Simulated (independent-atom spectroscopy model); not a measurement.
Peak areas are calculated for a homogeneous solid (computed cross sections, dipole angular factors, TPP-2M paths, tabulated binding energies of the elements, no chemical shifts). The TPP-2M gap parameter is set to 0, which shortens the paths if the solid is an insulator. Listed are full shells bound by more than 14 eV, with kinetic energy above 150 eV and area above 1 % of the strongest (a doublet is listed only if both partners pass the cuts on binding and kinetic energy, and then whole if its stronger partner passes 1 %); Auger lines and the 2s levels of N, O and F are left out, and shallow levels are bands in real solids. Conditions: photon energy 1486.7 eV, 45° between source and analyser; density 4.645 g/cm³.

Task: Which composition gives this spectrum?

```tsv
binding energy (eV)	relative intensity
25.4	8.9
32.6	7.0
43.2	8.7
44.3	5.5
46.3	4.5
58.7	3.7
75.0	4.0
280.0	56.1
284.2	38.5
346.2	47.8
349.7	24.5
438.4	32.2
453.8	34.0
460.2	17.5
461.5	43.8
483.3	21.9
532.0	100.0
560.9	18.3
586.1	14.5
```

In this model the signal per atom, relative to the largest, is 0.426 for the peak at 346.2, 0.606 for the peak at 453.8, 1.00 for the peak at 280.0, 0.297 for the peak at 532.0.

A. Ca₂Ti₂RuO₅
B. Ca₂TiRu₂O₈
C. Ca₂TiRuO₆
D. Ca₂Ti₂Ru₃O₁₂

Result: C. Assignments: 25.4 Ca 3p, 32.6 Ti 3p, 43.2 Ru 4p3/2, 44.3 Ca 3s, 46.3 Ru 4p1/2, 58.7 Ti 3s, 75.0 Ru 4s, 280.0 Ru 3d5/2, 284.2 Ru 3d3/2, 346.2 Ca 2p3/2, 349.7 Ca 2p1/2, 438.4 Ca 2s, 453.8 Ti 2p3/2, 460.2 Ti 2p1/2, 461.5 Ru 3p3/2, 483.3 Ru 3p1/2, 532.0 O 1s, 560.9 Ti 2s, 586.1 Ru 3s. Intensity over signal per atom gives Ca 47.8/0.426 ≈ 110, Ti 34.0/0.606 ≈ 56, Ru 56.1/1.00 ≈ 56, O 100.0/0.297 ≈ 340, in the ratio 2 : 1 : 1 : 6.
